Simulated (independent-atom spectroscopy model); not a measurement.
Simulated: specular X-ray reflectivity by Parratt recursion with Névot-Croce roughness and Henke factors; no beam divergence or background; θ is the grazing angle of incidence, not 2θ. Photon energy 10000 eV (λ = 1.2398 Å).

Question: A film of Fe lies on InP (density 4.81 g/cm³, roughness 0.74 nm). What thickness, density and surface roughness give this curve?

```
θ (°)  log₁₀ R
 0.09    -0.02
 0.13    -0.04
 0.17    -0.05
 0.21    -0.07
 0.25    -0.11
 0.29    -0.19
 0.33    -0.55
 0.37    -1.26
 0.41    -1.22
 0.45    -1.86
 0.49    -2.10
 0.53    -1.93
 0.57    -2.29
 0.61    -3.01
 0.65    -2.67
 0.69    -2.64
 0.73    -3.10
 0.77    -3.77
 0.81    -3.30
 0.85    -3.27
 0.89    -3.74
 0.93    -4.54
 0.97    -3.95
 1.01    -3.87
 1.05    -4.29
 1.09    -5.36
 1.13    -4.66
 1.17    -4.48
 1.21    -4.81
 1.25    -5.99
 1.29    -5.45
 1.33    -5.11
 1.37    -5.33
 1.41    -6.29
 1.45    -6.38
 1.49    -5.79
 1.53    -5.90
 1.57    -6.59
 1.61    -7.58
 1.65    -6.53
 1.69    -6.50
 1.73    -6.99
 1.77    -8.40
 1.81    -7.33
 1.85    -7.17
 1.89    -7.49
 1.93    -8.41
 1.97    -8.18
 2.01    -7.89
 2.05    -8.08
```

Answer: The curve was made with thickness 20.4 nm, density 7.76 g/cm³ and roughness 0.9 nm. In a fit the fringe spacing fixes the thickness, the fringe contrast, and the critical angle where the film's is the higher one, the density, and the decay at high angle the roughness. Three successive clear minima on this grid, from 1.61° to 1.93°, give λ/(2Δsin θ) ≈ 22 nm without a refraction correction.
